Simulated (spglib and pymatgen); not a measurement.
Input:

```xyz
8
Lattice="2.4431 1.4106 4.3240 -2.4431 1.4106 4.3240 0.0000 -2.8211 4.3240" Properties=species:S:1:pos:R:3 pbc="T T T"
Li     0.0000     0.0000     6.4860
As     2.4431     1.4106     4.3240
F      0.5818     1.5229     7.6419
F     -0.5818    -1.5229     5.3302
F     -1.6097    -0.2576     7.6419
F      1.6097     0.2576     5.3302
F      1.0279    -1.2653     7.6419
F     -1.0279     1.2653     5.3302
```

**Question.** Find the space group, the conventional cell and the occupied Wyckoff positions.

**Answer.** Trigonal, point group -3, Pearson symbol hR8; the primitive cell holds 8 atoms. Sites, in one of the equivalent choices of origin:

Space group R-3, hexagonal axes (No. 148); a = 4.8863 Å, b = 4.8863 Å, c = 12.9721 Å, α = 90.00°, β = 90.00°, γ = 120.00°

```csv
atom,site,symmetry,x,y,z
Li,3b,-3.,0.0000,0.0000,0.5000
As,3a,-3.,0.0000,0.0000,0.0000
F,18f,1,0.2725,0.3068,0.0776
```

Coordinates from mp-9144 of the Materials Project (computed, not measured). Analysis: spglib and pymatgen, 0.01 Å.
